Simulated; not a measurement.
Unnamed-code input:

Unnamed-code input:
```yaml
crystal:
  lattice:
    - [5.0616398274, 0.0, 0.0]
    - [-2.5308199137, 4.3835086753, 0.0]
    - [0.0, 0.0, 3.9872755381]
  atoms:
    - { symbol: Ca, position: [0.0, 0.0, 0.0] }
    - { symbol: Cu, position: [0.3333333333, 0.6666666667, 0.0] }
    - { symbol: Cu, position: [0.6666666667, 0.3333333333, 0.0] }
    - { symbol: Cu, position: [0.5, 0.0, 0.5] }
    - { symbol: Cu, position: [0.5, 0.5, 0.5] }
    - { symbol: Cu, position: [0.0, 0.5, 0.5] }
kpoints:
  mp_grid: { grid: [9, 9, 10] }
  band_path:
    path:
      - [[0.0, 0.0, 0.0], [0.5, 0.0, 0.0], [0.3333333333, 0.3333333333, 0.0], [0.0, 0.0, 0.0], [0.0, 0.0, 0.5], [0.5, 0.0, 0.5], [0.3333333333, 0.3333333333, 0.5], [0.0, 0.0, 0.5]]  # Γ-M-K-Γ-A-L-H-A
      - [[0.5, 0.0, 0.5], [0.5, 0.0, 0.0]]  # L-M
      - [[0.3333333333, 0.3333333333, 0.5], [0.3333333333, 0.3333333333, 0.0]]  # H-K
    npoints: 12
hamiltonian:
  xc: r2scan
  pseudopotentials: { kind: paw }
scf:
  n_extra_bands: 12
  convergence: { dr2_threshold: 0.0000000001 }
  occupations: { method: gaussian, width: 0.1 }
checkpoint: { write: metal.run }
output:
  forces: true
  stress: true
  eigenvalues: true
  cutoff_correction: 700 eV
  dos:
    e_range: [-15.0, 12.0]
    de: 0.05
    nscf_kmesh: { grid: [14, 14, 16] }
    projected: { site_lists: { cell: [Ca, Cu] } }
```

Output (shortened):

```
Pseudopotentials: kind: paw
Pseudopotential: Ca, paw, valence charge 10
Pseudopotential: Cu, paw, valence charge 19
Functional definition: r2SCAN
Crystal: 6 atoms, lattice volume = 88.469 Å³
Basis set: ecut = 500 eV, 2253 PW (Γ), exchange–correlation on 160×160×120 points (64 copies of the dense FFT grid, shifted against one another)
Bands: 65, of which v1, the nominal top of the filled ones, is band 53 counted from 1 (52 counted from 0)
Symmetry: 24 space group operations
Space group: P6/mmm (ITA 191), of the structure as read, at distance tolerance 4.5e-5 Å
k-points: 72 of 810
PAW frozen core: Ca, regenerated for the run's functional
PAW frozen core: Cu, regenerated for the run's functional
Initial wavefunctions: pseudopotential atomic-orbital guess
Eigensolver: davidson
Functional: x = r2scan, c = r2scan; τ floored in thin density (d = 2e-4 eV/Å³)
SCF iter   1: F=—  HF=-34978.657772 eV  |F-HF|=—  |Δ(HF+E_count)|=         —  Δρ=4.07e-2  dr2=9.93e-1  dr2_τ=9.32e-3  ethr=1.77e-3  ⟨swp⟩=6.5  Hψ=18819  notcnv=0  defer=83
all-band conjugate gradients solve this SCF's bands
preconditioner: auto → LDOS
SCF iter   2: F=—  HF=-34979.698332 eV  |F-HF|=—  |Δ(HF+E_count)|=    1.04e0  Δρ=1.08e-1  dr2=5.88e0  dr2_τ=3.03e-2  ethr=9.45e-4  ⟨swp⟩=3.0  Hψ=10040  notcnv=0  defer=389  recentre
SCF iter   3: F=—  HF=-34978.592333 eV  |F-HF|=—  |Δ(HF+E_count)|=    1.11e0  Δρ=1.57e-2  dr2=1.66e-1  dr2_τ=7.53e-4  ethr=9.45e-4  ⟨swp⟩=2.5  Hψ=9725  notcnv=0  defer=389
SCF iter   4: F=—  HF=-34978.561229 eV  |F-HF|=—  |Δ(HF+E_count)|=   3.11e-2  Δρ=1.48e-3  dr2=3.75e-3  dr2_τ=4.15e-5  ethr=1.58e-4  ⟨swp⟩=2.8  Hψ=7612  notcnv=0  defer=382
SCF iter   5: F=—  HF=-34978.561716 eV  |F-HF|=—  |Δ(HF+E_count)|=   4.86e-4  Δρ=1.80e-3  dr2=1.80e-3  dr2_τ=1.19e-5  ethr=3.57e-6  ⟨swp⟩=2.0  Hψ=6553  notcnv=0  defer=382
SCF iter   6: F=—  HF=-34978.561459 eV  |F-HF|=—  |Δ(HF+E_count)|=   2.57e-4  Δρ=4.83e-4  dr2=1.25e-4  dr2_τ=2.21e-6  ethr=1.71e-6  ⟨swp⟩=2.0  Hψ=5937  notcnv=0  defer=382
SCF iter   7: F=—  HF=-34978.561488 eV  |F-HF|=—  |Δ(HF+E_count)|=   2.92e-5  Δρ=1.04e-4  dr2=6.80e-6  dr2_τ=1.66e-7  ethr=1.19e-7  ⟨swp⟩=2.0  Hψ=6343  notcnv=0  defer=382
SCF iter   8: F=—  HF=-34978.561496 eV  |F-HF|=—  |Δ(HF+E_count)|=   7.60e-6  Δρ=2.19e-5  dr2=2.19e-7  dr2_τ=1.11e-8  ethr=6.48e-9  ⟨swp⟩=2.0  Hψ=6649  notcnv=0  defer=382
SCF iter  12: F=-34978.561496 eV  HF=-34978.561496 eV  |F-HF|=2.18e-11  |Δ(HF+E_count)|=  1.24e-10  Δρ=2.48e-7  dr2=3.70e-11  dr2_τ=1.55e-13  ethr=1.00e-12  ⟨swp⟩=9.2  Hψ=20262  notcnv=0
SCF 1 converged in 12 iterations: F = -34978.561496 eV  dr2 = 3.70e-11
NSCF: frozen V_eff on 111 k-points
NSCF: frozen V_eff on 216 k-points
SCF converged after 12 iterations
Free energy (F): -34978.561496 eV
Harris-Foulkes:  -34978.561496 eV  (|F-HF|=2.18e-11)
Internal energy: -34978.549653 eV  (E = F + TS)
E sigma→0 (E₀):  -34978.555574 eV
Entropy (-TS):   -0.011843 eV (-1.974 meV/atom)
Estimated correction to a cutoff of 700 eV: -0.006044 eV
Fermi energy:    13.648262 eV
--- Per-component energies (eV) ---
  E_band       = -2315.737905
  E_kinetic    = 1778.471237
  E_local      = -25166.793105  (includes V_loc(G=0)·N_el)
  E_nonlocal   = 2032.621221
  E_hartree    = 11154.338747
  E_xc         = -555.794604
  E_vxc        = -818.481820  (∫ρ·V_xc dr)
  E_paw        = -9249.308552  (= ΣΔE_a)
  E_vpaw       = -2507.641302  (= ΣTr[D̂ρ^β])
  E_aug_tail   = 0.000755  (compensation charges beyond the density's cutoff)
  E_vtau       = 57.408322  (kinetic-family band-sum trace: ∫τ·v_τ [+ j·A + Jᵃ·Aᵃ] dr)
  E_ewald      = -14970.359147
  E_core_change = -1.726205  (= ΣΔE_core)
  E_smearing   = -0.011843  (= −TS)
  E_closure    =  0.000000  (closes the sum)
  Σ components = -34978.561496   (vs F -34978.561496, Δ=0.00e0)
  [band-id]    e_kinetic+e_local+e_nonlocal+2·e_hartree+e_vxc+e_vpaw+e_augmentation_tail+e_vtau = -2315.737197   (vs E_band -2315.737905, Δ=7.08e-4)
--- Forces (eV/Å), atoms counted from 1 ---
  atom   1  Ca     0.00000000     0.00000000     0.00000000
  atom   2  Cu     0.00000000     0.00000000     0.00000000
  atom   3  Cu     0.00000000     0.00000000     0.00000000
  atom   4  Cu     0.00000000     0.00000000     0.00000000
  atom   5  Cu     0.00000000     0.00000000     0.00000000
  atom   6  Cu     0.00000000     0.00000000     0.00000000
  max |Σ_I F_I| component: 1.85e-17 eV/Å
--- Stress (GPa, compression-positive) ---
       -0.003443       0.000000       0.000000
        0.000000      -0.003443       0.000000
        0.000000       0.000000      -0.000692
  P = ⅓ Tr σ = -0.0025 GPa (-0.025 kbar)
  The stress holds the Pulay correction. Without it, at fixed plane waves, as pw.x and ABINIT print it: P = -0.0738 GPa
  The stress includes an estimate of the error left by incomplete SCF convergence (largest component -0.0001 GPa).
--- Band table (eV; the first three rows and the last of 72) ---
  k-point 0: bands = ["-103.0266", "-103.0240", "-102.9752", "-102.9689", "-102.9689", "-58.9022", "-58.8577", "-58.8417", "-58.8417", "-58.8405", "-58.8405", "-58.8384", "-58.7982", "-58.7982", "-58.7941", "-58.7941", "-58.7637", "-58.7568", "-58.7471", "-58.7471", "-28.9685", "-9.1336", "-9.1336", "-9.1292", "4.8869", "8.5437", "9.3509", "9.3509", "9.4389", "9.4389", "9.5144", "9.6209", "9.6376", "9.6376", "9.7156", "10.2475", "10.2475", "10.4017", "10.4017", "10.8669", "10.8669", "10.9510", "11.0934", "11.1709", "11.1709", "11.2780", "11.2780", "11.8920", "11.9415", "11.9415", "13.1887", "14.1772", "14.1772", "14.3078", "14.9989", "14.9989", "15.7501", "18.2208", "18.2208", "20.2965", "20.4099", "20.4099", "22.2818", "23.3086", "23.3086"]
  k-point 1: bands = ["-103.0264", "-103.0240", "-102.9754", "-102.9689", "-102.9689", "-58.8993", "-58.8674", "-58.8436", "-58.8436", "-58.8410", "-58.8410", "-58.8287", "-58.7952", "-58.7952", "-58.7946", "-58.7946", "-58.7666", "-58.7568", "-58.7474", "-58.7474", "-28.9681", "-9.1359", "-9.1330", "-9.1330", "4.9942", "8.5629", "9.2292", "9.3109", "9.3109", "9.4664", "9.4664", "9.6304", "9.6554", "9.6554", "10.0663", "10.3094", "10.3094", "10.3438", "10.3438", "10.9107", "10.9451", "10.9451", "11.0905", "11.1754", "11.1754", "11.2965", "11.2965", "11.8553", "11.8553", "11.8921", "13.1973", "13.5540", "14.1577", "14.1577", "14.9788", "14.9788", "16.2353", "18.3289", "18.3289", "20.3085", "20.3085", "20.7623", "22.2276", "22.3609", "22.6684"]
  k-point 2: bands = ["-103.0260", "-103.0240", "-102.9758", "-102.9689", "-102.9689", "-58.8911", "-58.8814", "-58.8501", "-58.8501", "-58.8390", "-58.8390", "-58.8148", "-58.7959", "-58.7959", "-58.7886", "-58.7886", "-58.7750", "-58.7568", "-58.7481", "-58.7481", "-28.9672", "-9.1536", "-9.1312", "-9.1312", "5.3116", "8.5967", "8.9395", "9.2161", "9.2161", "9.5394", "9.5394", "9.6481", "9.7275", "9.7275", "10.2530", "10.2530", "10.4153", "10.4153", "10.5373", "10.7978", "11.0830", "11.0973", "11.0973", "11.1848", "11.1848", "11.3800", "11.3800", "11.6300", "11.6300", "11.8921", "12.3217", "13.2240", "14.0977", "14.0977", "14.9139", "14.9139", "16.9267", "18.6474", "18.6474", "19.9435", "19.9435", "20.6911", "21.4232", "21.8564", "21.8564"]
  k-point 71: bands = ["-103.0245", "-103.0245", "-102.9729", "-102.9729", "-102.9689", "-58.8779", "-58.8779", "-58.8633", "-58.8514", "-58.8514", "-58.8320", "-58.7879", "-58.7879", "-58.7877", "-58.7877", "-58.7874", "-58.7761", "-58.7657", "-58.7657", "-58.7629", "-28.9643", "-9.1960", "-9.1335", "-9.1335", "8.4848", "8.4848", "8.7376", "8.7376", "9.1826", "9.4160", "9.7474", "9.8884", "9.8884", "9.9064", "9.9064", "10.3307", "10.3307", "10.3426", "10.3426", "10.4815", "10.7073", "10.8503", "11.0552", "11.0552", "11.0647", "11.1452", "11.1849", "11.1849", "11.3955", "11.6741", "11.6741", "12.4016", "12.4016", "13.6035", "13.6963", "17.4949", "17.4949", "17.6453", "17.6453", "19.1756", "21.7186", "21.7186", "21.8137", "22.5759", "23.2311"]
  band table: 65 of 65 bands, residual norms ≤ 1.0e-3 eV
```

Cost: roughly 100 core-seconds on shared cores.

The first step of the workflow began from a Materials Project structure, measured or hypothetical; the Crystallography Open Database copy checked does not list it. Whether it is the stable phase at ambient conditions was not checked. The cell was relaxed with r²SCAN under the symmetry of its start; whether a distortion lowers the energy is not shown. The run is not spin-polarised. Axis ratios of metals converge slowly with the k-mesh, so a and c are less sure than the volume.

Potentials: the later of the program's two PAW sets.

The unnamed code is a plane-wave DFT program.
